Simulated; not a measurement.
CuCl:
```xyz
2
Lattice="0.0000 2.6037 2.6037 2.6037 0.0000 2.6037 2.6037 2.6037 0.0000" Properties=species:S:1:pos:R:3 pbc="T T T"
Cu     0.0000     0.0000     0.0000
Cl     3.9056     3.9056     3.9056
```

Tensor components refer to the Cartesian frame of this cell.

Task: Give the high-frequency dielectric tensor and the Born effective charge tensors of the independent atoms from DFPT, DFT-LDA with PAW potentials.

Result: 
ε∞:
```
5.61  0.00  0.00
0.00  5.61  0.00
0.00  0.00  5.61
```
Z* of atom 1 (Cu), rows: field, columns: displacement, in e:
```
1.00  0.00  0.00
0.00  1.00  0.00
0.00  0.00  1.00
```
Z* of atom 2 (Cl), rows: field, columns: displacement, in e:
```
-1.00   0.00   0.00
 0.00  -1.00   0.00
 0.00   0.00  -1.00
```

Space group F-43m (zinc blende). Symmetry was held in the LDA relaxation. No spin polarisation was allowed.

Potentials: the earlier of the program's two PAW sets. The files were generated under PBE; for other functionals the program regenerates the frozen cores, and for LDA and PBEsol the local potential too.
